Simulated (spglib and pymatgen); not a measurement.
# LaF3: one structure

```
CELL_PARAMETERS angstrom
      4.14986     0.00000     0.00000
     -2.07493     3.59388     0.00000
      0.00000     0.00000     7.32650
ATOMIC_POSITIONS crystal
  La 0.66667 0.33333 0.75000
  La 0.33333 0.66667 0.25000
  F  0.33333 0.66667 0.92003
  F  0.66667 0.33333 0.07997
  F  0.66667 0.33333 0.42003
  F  0.33333 0.66667 0.57997
  F  0.00000 0.00000 0.25000
  F  0.00000 0.00000 0.75000
```

Question: Give the reciprocal lattice vectors (with 2π) and the volume of the Brillouin zone.

Answer: rows in 1/Å:
```
1.5141  0.8741  0.0000
0.0000  1.7483  0.0000
0.0000  0.0000  0.8576
```

Zone volume 2.270 Å⁻³.

Question: Reduce the Γ-centred 6×6×3 Monkhorst–Pack mesh by symmetry and time reversal: how many points are left?

Answer: 14 of 108.

Question: Which high-symmetry points and path would a band plot use?

Answer: This is not unique; one that fits is the path of Hinuma et al. (seekpath, lattice type hP2): Γ–M, M–K, K–Γ, Γ–A, A–L, L–H, H–A, L–M, H–K.

| point | k1 | k2 | k3 |
|---|---|---|---|
| Γ | 0.0000 | 0.0000 | 0.0000 |
| M | 0.5000 | 0.0000 | 0.0000 |
| K | 0.3333 | 0.3333 | 0.0000 |
| A | 0.0000 | 0.0000 | 0.5000 |
| L | 0.5000 | 0.0000 | 0.5000 |
| H | 0.3333 | 0.3333 | 0.5000 |

Structure: Materials Project mp-8354, relaxed with DFT. (spglib and pymatgen; tolerance 0.01 Å.)
